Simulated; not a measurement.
TiPbO₃ (tetragonal-perovskite type, space group P4mm)

```xyz
5
Lattice="3.8419 0.0000 0.0000 0.0000 3.8419 0.0000 0.0000 0.0000 4.4871" Properties=species:S:1:pos:R:3 pbc="T T T"
Ti     1.9210     1.9210     2.1316
Pb     0.0000     0.0000     0.1059
O      1.9210     1.9210     3.8729
O      1.9210     0.0000     1.6697
O      0.0000     1.9210     1.6697
```

The slice is a (001) plane (indices of the conventional cell) through the point (0.000, 0.500, 0.372) (fractional), spanned by u = [100] and v = [010] in vectors of this cell: u (3.84 Å) and v (3.84 Å, at 90° to u). It covers one period; positions are fractions (u, v).

Computed with r2SCAN (plane waves to 500 eV, PAW, scalar-relativistic). k mesh 9×9×8. Near the nuclei the fields are pseudised (PAW); where an atom keeps semicore shells as valence, they peak there. Spin-orbit coupling is left out, though Pb is heavy. TiPbO3 is run without spin polarisation. TiPbO3 was relaxed with its symmetry unable to fall.

Question: Predict the map of the density of the lowest conduction band (whole band as if filled, smooth part) on the slice.

Answer: 
```
|1100000012443202344210000001|
|2210000124786323687421000012|
|2210000135898434898531000012|
|2110000135787424787531000011|
|1100000124554212455421000001|
|0000000112332101233211000000|
|0000000011111000111110000000|
|0000000000000000000000000000|
|0000000000000000000000000000|
|0000000000000000000000000000|
|0000000000000000000000000000|
|0000000000111000111000000000|
|0000000001122101221100000000|
|0000000001222101222100000000|
|0000000001122101221100000000|
|0000000000111000111000000000|
|0000000000000000000000000000|
|0000000000000000000000000000|
|0000000000000000000000000000|
|0000000000000000000000000000|
|0000000011111000111110000000|
|0000000112332101233211000000|
|1100000124554212455421000001|
|2110000135787424787531000011|
|2210000135898434898531000012|
|2210000124786323687421000012|
|1100000012443202344210000001|
|0000000001232000232100000000|
```
Scale: ten equal steps from 0.004 (start of '0') to 0.265 (end of '9'), in the order '0123456789'. Values: density of the lowest conduction band (whole band as if filled, smooth part) in e/Å³. The map has 28 points along u (one character each, u = 0 at the left) and 28 along v (v = 0 in the bottom row).
